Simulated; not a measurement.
AlAs:
```xyz
2
Lattice="0.0000 2.8382 2.8382 2.8382 0.0000 2.8382 2.8382 2.8382 0.0000" Properties=species:S:1:pos:R:3 pbc="T T T"
Al     0.0000     0.0000     0.0000
As     1.4191     1.4191     1.4191
```

This is the r²SCAN-relaxed structure. Cartesian axes are those of the cell as given.

Question: All from plane-wave PAW r²SCAN, unless another level is named. Give the piezoelectric stress constants (proper, relaxed ions, C/m²).

Answer: e14 = e25 = e36 = -0.07.

Question: Predict the highest zone-centre frequency (without LO–TO term).

Answer: 358 cm⁻¹.

Question: What about the vibrational entropy at 300 K?

Answer: 26.7 J/(K·mol of atoms).

Question: What about the bulk modulus (Birch–Murnaghan fit)?

Answer: 75.8 GPa.

Space group F-43m (zinc blende). The r²SCAN relaxation kept the symmetry of its start. Signs of piezoelectric constants follow the polarity of the cell as given.

Potentials: the earlier of the program's two PAW sets. The files were generated under PBE; for other functionals the program regenerates the frozen cores, and for LDA and PBEsol the local potential too.
